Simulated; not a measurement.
ZrO2 (fluorite), relaxed with LDA (plane waves, PAW): a = b = c = 5.026 Å, α = β = γ = 90.00°.

```
Quantity              Value
--------------------  -----
gap (eV)               3.35
ΔH_f (eV/atom)        -3.59
B₀ by P(V) fit (GPa)    271
```

### Question
The same phase is relaxed and computed with r²SCAN in the same code. What are the cell and these values now?

### Answer
a = 5.089 Å, b = 5.089 Å, c = 5.089 Å, α = 90.00°, β = 90.00°, γ = 90.00°.

* **gap (eV)**: 3.89
* **ΔH_f (eV/atom)**: -3.66
* **B₀ by P(V) fit (GPa)**: 257

Not the usual ambient phase: ZrO2, fluorite. All cells were relaxed under the symmetry of their starts (and spin orders); stability against distortions was not tested throughout. Rows with no word on spin ran without spin polarisation. Scalar-relativistic: spin–orbit coupling is off unless named, which matters more the heavier the elements.

Potentials: the later of the program's two PAW sets.

The program is a plane-wave DFT code.

Formation energies count from the lowest solids of the elements computed at the same level, not from gases.
